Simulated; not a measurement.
CsGeI3:
```cif
data_Cs3Ge3I9
_chemical_formula_sum 'Cs3 Ge3 I9'
_space_group_name_H-M_alt 'R3m :H'
_space_group_IT_number 160
_space_group_name_Hall 'R 3 -2"'
_cell_length_a 8.43533
_cell_length_b 8.43533
_cell_length_c 10.76654
_cell_angle_alpha 90.000
_cell_angle_beta 90.000
_cell_angle_gamma 120.000
loop_
_atom_site_label
_atom_site_type_symbol
_atom_site_symmetry_multiplicity
_atom_site_Wyckoff_symbol
_atom_site_fract_x
_atom_site_fract_y
_atom_site_fract_z
_atom_site_occupancy
Cs1 Cs 3 a 0.00000 0.00000 0.59468 1
Ge1 Ge 3 a 0.00000 0.00000 0.12799 1
I1 I 9 b 0.32755 0.16378 0.25510 1
```
(The calculation used a cell of 5 atoms; values per cell refer to that cell.)

Relaxed with r²SCAN.

**Question.** Decompose the optical modes at the zone centre into irreducible representations, and say which are infrared and Raman allowed.

**Answer.** Point group 3m: Γ_opt = 3A1 + A2 + 4E. Infrared: A1, E. Raman: A1, E.

**Question.** Assign frequencies (DFPT, DFT-r²SCAN with PAW potentials; without the LO–TO term).

**Answer.** A1 24, E 32, A2 37, E 43, E 63, A1 72, E 118, A1 143 cm⁻¹.

The workflow started from a Materials Project entry (that database holds measured and hypothetical structures alike); the Crystallography Open Database files this formula in space group No. 160, but the cells were not matched. Its standing as an ambient phase is unchecked. The r²SCAN relaxation kept the symmetry of its start; of distortions, only those at the zone centre were tested. Scalar-relativistic: spin–orbit coupling is off unless named, which matters more the heavier the elements.

Potentials: the later of the program's two PAW sets.
